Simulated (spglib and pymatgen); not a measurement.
Here is the system:

```
CELL_PARAMETERS angstrom
     -3.08777     3.08777     2.52364
      3.08777    -3.08777     2.52364
      3.08777     3.08777    -2.52364
ATOMIC_POSITIONS crystal
  Ta 0.66359 0.83641 0.50000
  Ta 0.33641 0.16359 0.50000
  Ta 0.83641 0.33641 0.17282
  Ta 0.16359 0.66359 0.82718
  Si 0.25000 0.25000 0.00000
  Si 0.75000 0.75000 0.00000
```

Problem. Determine the space group and list the independent atoms.

Solution. Tetragonal, point group 4/mmm, Pearson symbol tI12; the primitive cell holds 6 atoms. Sites, in one of the equivalent choices of origin:

Space group I4/mcm (No. 140); a = 6.176 Å, b = 6.176 Å, c = 5.047 Å, α = 90.00°, β = 90.00°, γ = 90.00°

```csv
atom,site,symmetry,x,y,z
Ta,8h,m.2m,0.1636,0.3364,0.0000
Si,4a,422,0.0000,0.0000,0.2500
```

Coordinates from mp-2783 of the Materials Project (computed, not measured). By spglib and pymatgen, symprec 0.01 Å.
